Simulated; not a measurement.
Method: PBEsol, scalar-relativistic; collinear spin; PAW, 420 eV, Γ-centred 10×10×10 mesh, 0.05 eV Gaussian smearing; PAW files: the program's generated set soft_2.

The calculation on XNi, where X is one element, gave:

* Space group: R-3m (No. 166)
* Conventional cell: a = 3.534 Å, b = 3.534 Å, c = 10.700 Å, α = 90.00°, β = 90.00°, γ = 120.00°
* Volume: 19.29 Å³/atom
* Band gap: zero (metallic)
* Density of states at the Fermi level: 1.9 states/(eV·atom)
* Magnetic state: ferromagnetic (the only order tried)
* Site spin moments: X 0.14 μB
* Spin moment of the cell: 0.27 μB
* f electrons (orthogonalised atomic orbitals): X 1.71
* Formation energy from the elements (0 K, uncorrected): -0.04 eV/atom

Sites: Ni on 3a, X on 3b.

**Question.** Which element is X?
A. Pa
B. Bi
C. Ac
D. Ra

**Answer.** A. X is Pa, so the compound is PaNi.

The chain of runs began from a structure of the Materials Project database, expanded in volume; all values here are this work's own. Such entries can be computed or ordered models and not known phases.

These numbers lack spin–orbit coupling. The run wasn't fully tested for a lower electronic state. Site moments are of spin, integrated over atomic spheres.

Time and hardware: the run behind this (2 atoms in its input, 2 SCF iterations) needed 25 s of wall time on 4 threads (processor not recorded). The program was a development build.
